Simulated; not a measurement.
# Y2GeH2, settings compared

Run with:

```bash
dft run input.yaml --threads 1 --pin off --max-ram 2560MiB --backend cpu --events-out ev --progress --plain --runs-dir out
```

Input:

```yaml
crystal:
  lattice:
    - [1.932905, 3.347887, 0.0]
    - [-1.932905, 3.347887, 0.0]
    - [0.0, 0.0, 6.342165]
  atoms:
    - { symbol: H, position: [0.3333, 0.3334, 0.607] }
    - { symbol: H, position: [0.6667, 0.6666, 0.393] }
    - { symbol: "Y", position: [0.3333, 0.3334, 0.2265] }
    - { symbol: "Y", position: [0.6667, 0.6666, 0.7735] }
    - { symbol: Ge, position: [0.0, 0.0, 0.0] }
  symmetry: { tolerance: 0.0003 }
kpoints:
  mp_grid: { grid: [5, 5, 3], shift: [0, 0, 0] }
magnetization:
  spin_polarized: false
scf:
  occupations: { method: methfessel_paxton, width: 0.1313 }
hamiltonian:
  pseudopotentials: { kind: paw }
  xc: pbe
basis:
  ecutwfc: 420
output:
  forces: true
  stress: true
  eigenvalues: true
relax:
  max_steps: 40
  cell: {}
```

Origin of the cell: a known structure type with other elements, at an estimated volume, so it need not be a known compound.

Output of this run (shortened):

```
Warning: the atoms were moved onto the symmetric positions of the space group found under crystal.symmetry.tolerance 3.0e-4 (fractional; no operation is sought that the atoms, as they stand i […]
Pseudopotentials: kind: paw
Pseudopotential: H, paw, valence charge 1, recommended cutoff 420 eV (normal), H.paw
Pseudopotential: Y, paw, valence charge 11, recommended cutoff 420 eV (normal), Y.paw
Pseudopotential: Ge, paw, valence charge 14, recommended cutoff 420 eV (normal), Ge.paw
Functional definition: PBE
  exchange = pbe_x(kappa = kappa, mu = beta*pi^2/3)
  correlation = pbe_c(beta = beta)
Crystal: 5 atoms, lattice volume = 82.082 Å³
Basis set: ecut = 420 eV, 1641 PW (Γ), exchange–correlation on 54×54×90 points (8 copies of the dense FFT grid, shifted against one another)
Bands: 24, of which v1, the nominal top of the filled ones, is band 19 counted from 1 (18 counted from 0)
Symmetry: 12 space group operations
[… 8 lines left out …]
Initial density: superposition of atomic densities (neutral atoms: chi_scale 0, normalization atom), corrected by the library's trained network
Functional: x = pbe(κ = 0.804, μ = 0.219515), c = pbe(β = 0.066725)
SCF iter   1: F=—  HF=-12026.274432 eV  Δρ=3.89e-3  dr2=2.40e-2
SCF iter   2: F=—  HF=-12026.268054 eV  S|Δr|=    0.00e0  Δρ=1.92e-3  dr2=3.73e-3
SCF iter   3: F=—  HF=-12026.268014 eV  S|Δr|=    0.00e0  Δρ=6.32e-4  dr2=4.10e-4
SCF iter   4: F=—  HF=-12026.268065 eV  S|Δr|=    0.00e0  Δρ=2.31e-4  dr2=5.98e-5
SCF iter   5: F=—  HF=-12026.268096 eV  S|Δr|=    0.00e0  Δρ=7.97e-5  dr2=6.89e-6
SCF iter   6: F=—  HF=-12026.268104 eV  S|Δr|=    0.00e0  Δρ=1.84e-5  dr2=2.48e-7
SCF iter   7: F=-12026.268104 eV  HF=-12026.268104 eV  S|Δr|=    0.00e0  Δρ=4.21e-6  dr2=2.52e-8
relax step   1: F+E_penalty+E_count = -12026.268104 eV  Δ(F+E_penalty+E_count) = +0.000e0 eV  max|allowed force component| = 3.539e0 eV/Å  Δτ_max = 0.0000 Å  P = +14.209 GPa  Ω = 82.082 Å³  ( […]
relax step   2: F+E_penalty+E_count = -12027.272425 eV  Δ(F+E_penalty+E_count) = -1.004e0 eV  max|allowed force component| = 7.589e-1 eV/Å  Δτ_max = 0.1950 Å  P = +2.274 GPa  Ω = 86.850 Å³  e […]
relax step   3: F+E_penalty+E_count = -12027.333561 eV  Δ(F+E_penalty+E_count) = -6.114e-2 eV  max|allowed force component| = 7.162e-2 eV/Å  Δτ_max = 0.0752 Å  P = +1.161 GPa  Ω = 86.370 Å³ […]
relax step   4: F+E_penalty+E_count = -12027.351395 eV  Δ(F+E_penalty+E_count) = -1.783e-2 eV  max|allowed force component| = 1.842e-1 eV/Å  Δτ_max = 0.0137 Å  P = +0.183 GPa  Ω = 86.953 Å³ […]
relax step   5: F+E_penalty+E_count = -12027.425796 eV  Δ(F+E_penalty+E_count) = -7.440e-2 eV  max|allowed force component| = 3.802e-1 eV/Å  Δτ_max = 0.0655 Å  P = -0.997 GPa  Ω = 86.658 Å³ […]
[… 3 lines left out …]
relax step   9: F+E_penalty+E_count = -12027.447595 eV  Δ(F+E_penalty+E_count) = -5.179e-4 eV  max|allowed force component| = 1.991e-2 eV/Å  Δτ_max = 0.0086 Å  P = +0.128 GPa  Ω = 85.078 Å³ […]
relax step  10: F+E_penalty+E_count = -12027.447680 eV  Δ(F+E_penalty+E_count) = -8.529e-5 eV  max|allowed force component| = 3.469e-3 eV/Å  Δτ_max = 0.0025 Å  P = -0.008 GPa  Ω = 85.202 Å³ […]
relax step  11: F+E_penalty+E_count = -12027.450405 eV  Δ(F+E_penalty+E_count) = -2.725e-3 eV  max|allowed force component| = 3.084e-3 eV/Å  Δτ_max = 0.0000 Å  P = +0.028 GPa  Ω = 85.202 Å³  stress off target by 7.71e-2 GPa […]
relax step  12: F+E_penalty+E_count = -12027.450409 eV  Δ(F+E_penalty+E_count) = -3.974e-6 eV  max|allowed force component| = 3.989e-4 eV/Å  Δτ_max = 0.0006 Å  P = +0.001 GPa  Ω = 85.228 Å³ […]
relax step  13: F+E_penalty+E_count = -12027.450427 eV  Δ(F+E_penalty+E_count) = -1.855e-5 eV  max|allowed force component| = 4.122e-4 eV/Å  Δτ_max = 0.0000 Å  P = +0.001 GPa  Ω = 85.228 Å³  stress off target by 6.89e-3 GPa […]
SCF 13 converged in 5 iterations: F = -12027.450427 eV  dr2 = 1.42e-11
basis re-selected at this cell: Δ(F+E_penalty+E_count) = -1.855e-5 eV, ΔP = -0.000 GPa vs the last step (what re-selecting the basis moved, of the pressure what is left beyond the Pulay corre […]
SCF converged after 5 iterations
Stability not checked: this state was not tested for a lower state beside it, because cold or Methfessel-Paxton smearing, or corrected tetrahedra, fill the levels in a way that the test cannot read (fill_not_monotonic; […]
Free energy (F): -12027.450427 eV
Harris-Foulkes:  -12027.450427 eV  (|F-HF|=1.82e-11)
Internal energy: -12027.452896 eV  (E = F + TS)
E sigma→0 (E₀):  -12027.451045 eV
Entropy (-TS):   0.002469 eV (0.494 meV/atom)
Fermi energy:    9.748498 eV
--- Per-component energies (eV) ---
  E_band       = -354.541768
  E_kinetic    = 750.077783
  E_local      = -3759.350006  (includes V_loc(G=0)·N_el)
  E_nonlocal   = 518.850385
  E_hartree    = 1521.278973
  E_xc         = -442.158083
  E_vxc        = -488.578723  (∫ρ·V_xc dr)
  E_paw        = -7670.074996  (= ΣΔE_a)
  E_vpaw       = -418.097245  (= ΣTr[D̂ρ^β])
  E_aug_tail   = -0.002026  (compensation charges beyond the density's cutoff)
  E_ewald      = -2946.074925
  E_smearing   = 0.002469  (= −TS)
  Σ components = -12027.450427   (vs F -12027.450427, Δ=0.00e0)
--- Forces (eV/Å), atoms counted from 1 ---
  atom   1  H     -0.000000     0.000000     0.000371
  atom   2  H      0.000000    -0.000000    -0.000371
  atom   3  Y      0.000000    -0.000000    -0.000412
  atom   4  Y     -0.000000     0.000000     0.000412
  atom   5  Ge     0.000000    -0.000000     0.000000
  max |Σ_I F_I| component: 2.24e-18 eV/Å
--- Stress (GPa, compression-positive) ---
       -0.002501       0.000000      -0.000000
        0.000000      -0.002501       0.000000
       -0.000000       0.000000       0.006888
  P = ⅓ Tr σ = 0.0006 GPa (0.006 kbar)
--- Relaxed structure (11 steps of the walk, 10 accepted, 2 SCFs on fresh bases) ---
  F+E_penalty+E_count = -12027.450427 eV   max|allowed force component| = 4.122e-4 eV/Å   (the final SCF, on the basis selected at the relaxed cell)
  cell:  # Å, volume = 85.2277 Å³
    - [1.884215, 3.263557, 0.0]
    - [-1.884215, 3.263557, 0.0]
    - [0.0, 0.0, 6.929935]
  atoms:
    - { symbol: H, position: [0.333333, 0.333333, 0.608687] }
    - { symbol: H, position: [0.666667, 0.666667, 0.391313] }
    - { symbol: Y, position: [0.333333, 0.333333, 0.286858] }
    - { symbol: Y, position: [0.666667, 0.666667, 0.713142] }
    - { symbol: Ge, position: [0.0, 0.0, 4.376e-19] }
```

The same input was run again with these changes:

1. `basis.ecutrho_ratio` default → 6
2. `scf.mixing.algorithm` default → broyden; `scf.mixing.beta` default → 0.05; `scf.n_extra_bands` default → 1
3. `scf.n_extra_bands` default → 4; `magnetization` { spin_polarized: false } → { spin_polarized: true } (starts: flip); typed moments: none
4. `total_charge` default → -4; `scf.max_iter` default → 80

```csv
run,end,SCF iterations,volume (Å³/atom),max force component (eV/Å),gap on mesh (eV),moment (μB),ΔE(σ→0) (meV/atom)
base,converged,88,17.05,0.000,none,–,0
1,converged,84,17.05,0.000,none,–,0.00
2,converged,142,17.05,0.000,–,–,0.00
3,converged,98,17.05,0.000,none,0.00,0.00
4,converged,96,8.68,0.001,none,–,–
```

Energies are compared only where functional, datasets, charge and starting cell are the same.

Not properties of the system: run 4 (a charge that the system can't hold).

Caveats of the base run: the k mesh is coarse if the cell is a metal; the relaxation held the start's symmetry, so the end may be a saddle point.

Run 3: spin is on but no moment was typed.
Run 4: charged cell with a uniform background, whose pressure depends on convention.

Time of the base run: 20 s on 1 thread of Arm Neoverse V2 (shared host), peak memory 0.35 GiB, from the program's own first density.
